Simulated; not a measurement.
A relaxation computed with an electronic-structure code, from input to last step.

```yaml
crystal:
  lattice:
    - [0.0, 4.9945262852, -3.4820033077]
    - [4.3253866428, -2.4972631426, -3.4820033076]
    - [-4.3253866428, -2.4972631426, -3.4820033076]
  atoms:
    - { symbol: Te, position: [0.25, 0.25, 0.25] }
    - { symbol: Te, position: [0.75, 0.25, 0.25] }
    - { symbol: S, position: [0.25, 0.75, 0.25] }
    - { symbol: Te, position: [0.75, 0.75, 0.25] }
    - { symbol: S, position: [0.25, 0.25, 0.75] }
    - { symbol: Te, position: [0.75, 0.25, 0.75] }
    - { symbol: Te, position: [0.25, 0.75, 0.75] }
    - { symbol: Te, position: [0.75, 0.75, 0.75] }
basis:
  ecutwfc: 420
kpoints:
  mp_grid: { grid: [6, 6, 6] }
hamiltonian:
  xc: pbe
scf:
  occupations: { method: gaussian, width: 0.1 }
output:
  forces: true
  stress: true
  eigenvalues: true
relax:
  adjacent_minimum: "off"
  f_tol: 0.015
  max_steps: 60
  cell: { stress_tol: 0.15 }
```

```bash
dft run input.yaml --threads 1 --pin off --max-ram 2560MiB --backend cpu --events-out ev --progress --plain --runs-dir out
```

Method: DFT PBE, scalar-relativistic, plane waves, PAW.

Of 5 frames 5 are shown, positions in Å and forces in eV/Å; the SCF threshold varies from step to step. Steps run on the plane waves of an earlier cell, with a Pulay correction in the pressure. The basis is chosen afresh for the last frame, the zero of the energies, and at times for earlier ones too; energy and pressure step there, also at an unchanged geometry.

```xyz
8
Lattice="0.0000 4.9945 -3.4820 4.3254 -2.4973 -3.4820 -4.3254 -2.4973 -3.4820" Properties=species:S:1:pos:R:3:forces:R:3 pbc="T T T" step=1 free_energy_over_end_meV_per_atom=4.69 pressure_GPa=1.65
Te    0.0000    0.0000   -2.6115    0.0000    0.0000    0.0000
Te    0.0000    2.4973   -4.3525    0.0000    0.0000    0.0000
S     2.1627   -1.2486   -4.3525    0.0000    0.0000    0.0000
Te    2.1627    1.2486   -6.0935    0.0000    0.0000    0.0000
S    -2.1627   -1.2486   -4.3525    0.0000    0.0000    0.0000
Te   -2.1627    1.2486   -6.0935    0.0000    0.0000    0.0000
Te    0.0000   -2.4973   -6.0935    0.0000    0.0000    0.0000
Te    0.0000    0.0000   -7.8345    0.0000    0.0000    0.0000
8
Lattice="0.0000 5.0307 -3.5189 4.4146 -2.5542 -3.5747 -4.4146 -2.5542 -3.5747" Properties=species:S:1:pos:R:3:forces:R:3 pbc="T T T" step=2 free_energy_over_end_meV_per_atom=3.92 pressure_GPa=-1.37
Te    0.0000   -0.0195   -2.6671    0.0000    0.0000    0.0000
Te    0.0000    2.4959   -4.4265    0.0000    0.0000    0.0000
S     2.2073   -1.2966   -4.4544    0.0000    0.0000    0.0000
Te    2.2073    1.2187   -6.2139    0.0000    0.0000    0.0000
S    -2.2073   -1.2966   -4.4544    0.0000    0.0000    0.0000
Te   -2.2073    1.2187   -6.2139    0.0000    0.0000    0.0000
Te    0.0000   -2.5737   -6.2418    0.0000    0.0000    0.0000
Te    0.0000   -0.0584   -8.0012    0.0000    0.0000    0.0000
8
Lattice="0.0000 5.0038 -3.5057 4.3690 -2.5281 -3.5433 -4.3690 -2.5281 -3.5433" Properties=species:S:1:pos:R:3:forces:R:3 pbc="T T T" step=3 free_energy_over_end_meV_per_atom=0.16 pressure_GPa=-0.10
Te    0.0000   -0.0131   -2.6481    0.0000    0.0000    0.0000
Te    0.0000    2.4888   -4.4009    0.0000    0.0000    0.0000
S     2.1845   -1.2772   -4.4197    0.0000    0.0000    0.0000
Te    2.1845    1.2247   -6.1726    0.0000    0.0000    0.0000
S    -2.1845   -1.2772   -4.4197    0.0000    0.0000    0.0000
Te   -2.1845    1.2247   -6.1726    0.0000    0.0000    0.0000
Te    0.0000   -2.5413   -6.1914    0.0000    0.0000    0.0000
Te    0.0000   -0.0393   -7.9442    0.0000    0.0000    0.0000
8
Lattice="0.0000 4.9989 -3.5115 4.3607 -2.5239 -3.5465 -4.3607 -2.5239 -3.5465" Properties=species:S:1:pos:R:3:forces:R:3 pbc="T T T" step=4 free_energy_over_end_meV_per_atom=0.11 pressure_GPa=0.01
Te    0.0000   -0.0122   -2.6511    0.0000    0.0000    0.0000
Te    0.0000    2.4872   -4.4069    0.0000    0.0000    0.0000
S     2.1804   -1.2742   -4.4244    0.0000    0.0000    0.0000
Te    2.1804    1.2253   -6.1801    0.0000    0.0000    0.0000
S    -2.1804   -1.2742   -4.4244    0.0000    0.0000    0.0000
Te   -2.1804    1.2253   -6.1801    0.0000    0.0000    0.0000
Te    0.0000   -2.5361   -6.1977    0.0000    0.0000    0.0000
Te    0.0000   -0.0367   -7.9534    0.0000    0.0000    0.0000
8
Lattice="0.0000 4.9989 -3.5115 4.3607 -2.5239 -3.5465 -4.3607 -2.5239 -3.5465" Properties=species:S:1:pos:R:3:forces:R:3 pbc="T T T" step=5 free_energy_over_end_meV_per_atom=0.00 pressure_GPa=0.01
Te    0.0000   -0.0122   -2.6511    0.0000    0.0000    0.0000
Te    0.0000    2.4872   -4.4069    0.0000    0.0000    0.0000
S     2.1804   -1.2742   -4.4244    0.0000    0.0000    0.0000
Te    2.1804    1.2253   -6.1801    0.0000    0.0000    0.0000
S    -2.1804   -1.2742   -4.4244    0.0000    0.0000    0.0000
Te   -2.1804    1.2253   -6.1801    0.0000    0.0000    0.0000
Te    0.0000   -2.5361   -6.1977    0.0000    0.0000    0.0000
Te    0.0000   -0.0367   -7.9534    0.0000    0.0000    0.0000
```

The run took 5.6 min on 1 thread of AMD EPYC 7R43 64-Core Processor (Zen 3), with other jobs on the host, peak memory 0.98 GiB.